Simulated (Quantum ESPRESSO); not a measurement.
# Strain and stress in Al3GaP2SeC

Calculated results; nothing here was measured. They come from pw.x of Quantum ESPRESSO 7.5, a plane-wave density functional program, with PseudoDojo standard norm-conserving files (v0.5 for PBE, v0.4.1 for LDA and PBEsol). The cells are made up: elements, strain and atom displacements were drawn at random, and nothing was relaxed. There is no spin polarisation, spin-orbit coupling or dispersion term.

The cell has 8 sites of a zincblende or diamond lattice. Sites 1 to 4 hold Al Al Ga Al; sites 5 to 8 hold P Se C P. Cell vectors in Å: (5.545, -0.014, 0.105); (-0.014, 5.378, 0.004); (0.105, 0.004, 5.349). Settings: PBE, cutoff 1170 eV, 4 x 4 x 4 k mesh shifted by half a step, Fermi-Dirac smearing of 0.025 eV.

Each run adds the same strain along x and y to one cell, with the atoms carried along; the vectors above are those of run 5. Stress is positive in tension and P is minus a third of its trace. E is the free energy for each atom above the lowest run shown. The last column is band 27 less band 26 at Gamma, from a band step after each run.

| run | strain (%) | s_xx (GPa) | s_yy (GPa) | s_zz (GPa) | s_xy (GPa) | P (GPa) | E (meV/atom) | level step at Gamma (eV) |
| --- | --- | --- | --- | --- | --- | --- | --- | --- |
| 1 | -2.48 | -4.74 | -4.94 | -4.81 | -3.06 | 4.83 | 12.94 | 0.463 |
| 2 | -1.82 | -3.24 | -3.57 | -3.78 | -2.90 | 3.53 | 6.37 | 0.461 |
| 3 | -0.95 | -1.39 | -1.87 | -2.53 | -2.70 | 1.93 | 1.01 | 0.459 |
| 4 | -0.66 | -0.80 | -1.33 | -2.14 | -2.64 | 1.42 | 0.00 | 0.458 |
| 6 | 0.54 | 1.47 | 0.75 | -0.65 | -2.38 | -0.52 | 0.19 | 0.454 |
| 7 | 1.35 | 2.87 | 2.03 | 0.24 | -2.22 | -1.71 | 3.77 | 0.451 |
| 5 | 0.21 | ? | ? | ? | ? | ? | ? | ? |

A rerun of one of these cells at 1467 eV and k mesh 6 x 6 x 6 moved values by no more than 0.007 eV in the cell's energy, 0.02 GPa in stress and 0.003 eV/Å in force.

## Worked fit

A parabola through the six runs shown gives s_xx = 0.48 + 1.89 e - 0.088 e² GPa, with e in per cent and a scatter of 0.01 GPa. The slope is a stiffness of 189 ± 1 GPa for each unit of this strain at e = 0, the sum of the responses of s_xx to strain along x and along y. The atoms are clamped, and relaxing them would in general lower it. The error is the larger of the fit's own and the change that a cubic makes, rounded up.

## Withheld run

Question: what s_xx should run 5 give?

The fit gives 0.87 GPa. The calculation gave 0.87 GPa.

```
run  strain (%)  s_xx (GPa)  s_yy (GPa)  s_zz (GPa)  s_xy (GPa)  P (GPa)  E (meV/atom)  level step at Gamma (eV)
  5        0.21        0.87        0.20       -1.04       -2.45    -0.01         -0.58                     0.455
```